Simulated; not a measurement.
# Fields on a plane of AlWB (space group Cmcm)

```xyz
6
Lattice="1.5872 -6.9054 0.0000 1.5872 6.9054 0.0000 0.0000 0.0000 3.0806" Properties=species:S:1:pos:R:3 pbc="T T T"
Al     1.5872    -2.7588     0.7702
Al     1.5872     2.7588     2.3105
B      1.5872    -0.4717     0.7702
B      1.5872     0.4717     2.3105
W      1.5872     5.6602     2.3105
W      1.5872    -5.6602     0.7702
```

The slice is a (130) plane (indices of the conventional cell) through the point (0.700, 0.300, 0.250) (fractional), spanned by u = [001] and v = [210] in vectors of this cell: u (3.08 Å) and v (8.39 Å, at 90° to u). It covers one period; positions are fractions (u, v).

Atoms on it: Al at (0.00, 0.00). Other atoms lie within 1 Å of the plane.

Method: LDA (plane waves to 420 eV, PAW, scalar-relativistic). k mesh 15×15×15. Inside the PAW spheres the values are not all-electron values, and peaks at nuclei hang on which shells count as valence. AlWB is run without spin polarisation. AlWB was relaxed with its symmetry unable to fall. Spin-orbit coupling is left out, though W is heavy.

```
v \ u  0.00  0.20  0.40  0.60  0.80
-----  ----  ----  ----  ----  ----
0.93      x  <3.0  10.0  10.0  <3.0
0.86    8.0   7.3  <3.0  <3.0   7.3
0.79   10.2  <3.0     x     x  <3.0
0.71   10.2  <3.0     x     x  <3.0
0.64   10.1   7.4  <3.0  <3.0   7.4
0.57   <3.0   6.8   9.1   9.1   6.8
0.50   <3.0  <3.0   5.5   5.5  <3.0
0.43   <3.0   6.5   6.2   6.2   6.5
0.36   10.4   9.9   6.1   6.1   9.9
0.29   11.2   6.5     x     x   6.5
0.21   11.3   5.8     x     x   5.8
0.14    8.3   8.1   3.8   3.8   8.1
0.07      x  <3.0   9.4   9.4  <3.0
0.00      x     x   8.9   8.9     x
```

Values: electrostatic potential energy of an electron, from the cell's mean, in eV. Points within 0.8 Å of a nucleus are blanked (x), as the pseudised field means little there. Values under 3 eV are set to 3. The zero, the cell's mean, hangs on the PAW cores.

```
|x027767720|
|0267767762|
|6676444676|
|7653333356|
|7633676336|
|6536999635|
|5438999834|
|4327999723|
|4324787423|
|4432333234|
|3344323443|
|2345555543|
|3335787533|
|3336898633|
|2237999732|
|1247999742|
|2357888753|
|5567777765|
|6676545676|
|6776212677|
|6785101587|
|7786202687|
|8888424888|
|8888656888|
|8887555788|
|1256545652|
|x015545510|
|xx0565650x|
```
Scale: ten equal steps from 0.01 (start of '0') to 0.72 (end of '9'), in the order '0123456789'. Values: electron localisation function (ELF). The map has 10 points along u (one character each, u = 0 at the left) and 28 along v (v = 0 in the bottom row). Points within 0.4 Å of a nucleus are blanked (x), as the pseudised field means little there.
